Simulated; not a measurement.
# AcIn (CrB-type structure)

Level of theory: DFT, PBE, scalar-relativistic, no spin polarisation; plane waves to 600 eV with PAW datasets, Γ-centred 8×8×8 mesh, 0.05 eV Gaussian smearing. The datasets are the program's generated set soft_2.

```
CELL_PARAMETERS angstrom
2.50526 -6.23307 0.00000
2.50526 6.23307 0.00000
0.00000 0.00000 4.67510
ATOMIC_POSITIONS crystal
Ac 0.86010 0.13990 0.25000
Ac 0.13990 0.86010 0.75000
In 0.57519 0.42481 0.25000
In 0.42481 0.57519 0.75000
```

The cell came from substitution into a structure type; no database entry of this phase was matched, which doesn't show that none exists.

The cell above was scaled in volume, and shape and atoms were relaxed at each volume within its symmetry. Energies are counted from the cell above.

```
V (Å³/atom)  ΔE (meV/atom)  P (GPa)
      35.04            7.8      1.8
      35.77            1.9      0.8
      36.50            0.0      0.0
      37.23            1.6     -0.7
      37.96            6.5     -1.4
```

Problem. What do the points give for the equilibrium volume, the bulk modulus and its pressure derivative (third-order Birch–Murnaghan)?

Solution. V0 = 36.52 Å³/atom, B0 = 39 GPa, B0′ = 4.2.

B0·V0 = 38.8 GPa × 36.52 Å³ = 8.85 eV/atom sets the scale: near the minimum ΔE ≈ ½ B0 V0 x², with x = V/V0 − 1, and a pressure of 0.4 GPa squeezes the volume by about 1 %. At the ends of the curve: x = −4.0 % predicts 7.2 meV/atom and the run gives 7.8; x = +4.0 % predicts 6.9 meV/atom and the run gives 6.5. Compression costs more and expansion less than the parabola says, since the crystal stiffens as it shrinks; B0′ measures that.

For elements this heavy, spin–orbit coupling would shift levels and gaps; it isn't included here. The run is a metal.

Wall times with 4 atoms in the input, where recorded: PBE fixed-volume relaxation (4 runs), 2 to 2.8 min each; PBE single point, 2.9 min. They ran on 2 threads (processor not recorded). This isn't a like-for-like benchmark. The program was a development build.
